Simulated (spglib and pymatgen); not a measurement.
# ZnS: one structure

Space group P3m1 (No. 156); a = b = 3.8067 Å, c = 62.3026 Å, α = β = 90.00°, γ = 120.00°

```json
[
 {"atom": "Zn", "site": "1a", "symmetry": "3m.", "x": "0.0000", "y": "0.0000", "z": "0.6501"},
 {"atom": "Zn", "site": "1a", "symmetry": "3m.", "x": "0.0000", "y": "0.0000", "z": "0.0500"},
 {"atom": "Zn", "site": "1c", "symmetry": "3m.", "x": "0.6667", "y": "0.3333", "z": "0.6000"},
 {"atom": "Zn", "site": "1b", "symmetry": "3m.", "x": "0.3333", "y": "0.6667", "z": "0.8001"},
 {"atom": "Zn", "site": "1c", "symmetry": "3m.", "x": "0.6667", "y": "0.3333", "z": "0.3000"},
 {"atom": "Zn", "site": "1b", "symmetry": "3m.", "x": "0.3333", "y": "0.6667", "z": "0.9500"},
 {"atom": "Zn", "site": "1b", "symmetry": "3m.", "x": "0.3333", "y": "0.6667", "z": "0.5000"},
 {"atom": "Zn", "site": "1b", "symmetry": "3m.", "x": "0.3333", "y": "0.6667", "z": "0.3500"},
 {"atom": "Zn", "site": "1b", "symmetry": "3m.", "x": "0.3333", "y": "0.6667", "z": "0.1000"},
 {"atom": "Zn", "site": "1c", "symmetry": "3m.", "x": "0.6667", "y": "0.3333", "z": "0.9000"},
 {"atom": "Zn", "site": "1a", "symmetry": "3m.", "x": "0.0000", "y": "0.0000", "z": "0.5500"},
 {"atom": "Zn", "site": "1c", "symmetry": "3m.", "x": "0.6667", "y": "0.3333", "z": "0.0000"},
 {"atom": "Zn", "site": "1c", "symmetry": "3m.", "x": "0.6667", "y": "0.3333", "z": "0.4500"},
 {"atom": "Zn", "site": "1a", "symmetry": "3m.", "x": "0.0000", "y": "0.0000", "z": "0.4000"},
 {"atom": "Zn", "site": "1c", "symmetry": "3m.", "x": "0.6667", "y": "0.3333", "z": "0.1500"},
 {"atom": "Zn", "site": "1a", "symmetry": "3m.", "x": "0.0000", "y": "0.0000", "z": "0.8500"},
 {"atom": "Zn", "site": "1a", "symmetry": "3m.", "x": "0.0000", "y": "0.0000", "z": "0.2000"},
 {"atom": "Zn", "site": "1b", "symmetry": "3m.", "x": "0.3333", "y": "0.6667", "z": "0.7000"},
 {"atom": "Zn", "site": "1c", "symmetry": "3m.", "x": "0.6667", "y": "0.3333", "z": "0.7500"},
 {"atom": "Zn", "site": "1b", "symmetry": "3m.", "x": "0.3333", "y": "0.6667", "z": "0.2500"},
 {"atom": "S", "site": "1c", "symmetry": "3m.", "x": "0.6667", "y": "0.3333", "z": "0.3375"},
 {"atom": "S", "site": "1a", "symmetry": "3m.", "x": "0.0000", "y": "0.0000", "z": "0.6875"},
 {"atom": "S", "site": "1b", "symmetry": "3m.", "x": "0.3333", "y": "0.6667", "z": "0.8375"},
 {"atom": "S", "site": "1b", "symmetry": "3m.", "x": "0.3333", "y": "0.6667", "z": "0.2874"},
 {"atom": "S", "site": "1a", "symmetry": "3m.", "x": "0.0000", "y": "0.0000", "z": "0.2375"},
 {"atom": "S", "site": "1c", "symmetry": "3m.", "x": "0.6667", "y": "0.3333", "z": "0.0375"},
 {"atom": "S", "site": "1b", "symmetry": "3m.", "x": "0.3333", "y": "0.6667", "z": "0.3875"},
 {"atom": "S", "site": "1a", "symmetry": "3m.", "x": "0.0000", "y": "0.0000", "z": "0.0875"},
 {"atom": "S", "site": "1a", "symmetry": "3m.", "x": "0.0000", "y": "0.0000", "z": "0.8875"},
 {"atom": "S", "site": "1b", "symmetry": "3m.", "x": "0.3333", "y": "0.6667", "z": "0.9875"},
 {"atom": "S", "site": "1c", "symmetry": "3m.", "x": "0.6667", "y": "0.3333", "z": "0.4875"},
 {"atom": "S", "site": "1b", "symmetry": "3m.", "x": "0.3333", "y": "0.6667", "z": "0.7374"},
 {"atom": "S", "site": "1b", "symmetry": "3m.", "x": "0.3333", "y": "0.6667", "z": "0.5375"},
 {"atom": "S", "site": "1c", "symmetry": "3m.", "x": "0.6667", "y": "0.3333", "z": "0.7875"},
 {"atom": "S", "site": "1c", "symmetry": "3m.", "x": "0.6667", "y": "0.3333", "z": "0.6375"},
 {"atom": "S", "site": "1a", "symmetry": "3m.", "x": "0.0000", "y": "0.0000", "z": "0.5874"},
 {"atom": "S", "site": "1b", "symmetry": "3m.", "x": "0.3333", "y": "0.6667", "z": "0.1375"},
 {"atom": "S", "site": "1c", "symmetry": "3m.", "x": "0.6667", "y": "0.3333", "z": "0.9374"},
 {"atom": "S", "site": "1a", "symmetry": "3m.", "x": "0.0000", "y": "0.0000", "z": "0.4375"},
 {"atom": "S", "site": "1c", "symmetry": "3m.", "x": "0.6667", "y": "0.3333", "z": "0.1875"}
]
```

Primitive lattice vectors (Å):
```
 3.8067   0.0000   0.0000
-1.9034   3.2967   0.0000
 0.0000   0.0000  62.3026
```

### Question
Give the reciprocal lattice vectors (with 2π) and the volume of the Brillouin zone.

### Answer
rows in 1/Å:
```
1.6506  0.9529  0.0000
0.0000  1.9059  0.0000
0.0000  0.0000  0.1008
```

Zone volume 0.3173 Å⁻³.

### Question
How many irreducible k-points remain of a Γ-centred 12×12×1 mesh, with time reversal?

### Answer
19 of 144.

Coordinates from mp-556280 of the Materials Project (computed, not measured). By spglib and pymatgen, symprec 0.01 Å.
